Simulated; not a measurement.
MoIr (rock salt, space group No. 225) under volume change, PBEsol in a plane-wave PAW code, scaled uniformly.

| V (Å³/atom) | E − E(relaxed) (meV/atom) | P (GPa) |
|---|---|---|
| 15.253 | 124.0 | 28.68 |
| 15.756 | 52.0 | 17.52 |
| 16.259 | 12.3 | 8.04 |
| 16.761 | 0.0 | 0.00 |
| 17.264 | 11.0 | -6.82 |
| 17.767 | 41.7 | -12.61 |
| 18.270 | 89.2 | -17.49 |

What does a third-order Birch–Murnaghan fit give for V₀, B₀ and B′?

V₀ = 16.76 Å³/atom, B₀ = 246 GPa, B′ = 4.5.

Space group Fm-3m (rock salt). The start of the workflow was typed in or built on a structure type; neither database checked (COD, Materials Project) lists it. COD files the formula under space group No. 51. Its standing as an ambient phase is unchecked. The PBEsol relaxation kept the symmetry of its start. At this level the phase is mechanically unstable. The run is not spin-polarised. Its formation energy is positive at this level, so the cell may be metastable or incomplete. Scalar-relativistic: spin–orbit coupling is off unless named, which matters more the heavier the elements.

Potentials: the earlier of the program's two PAW sets. The files were generated under PBE; for other functionals the program regenerates the frozen cores, and for LDA and PBEsol the local potential too.
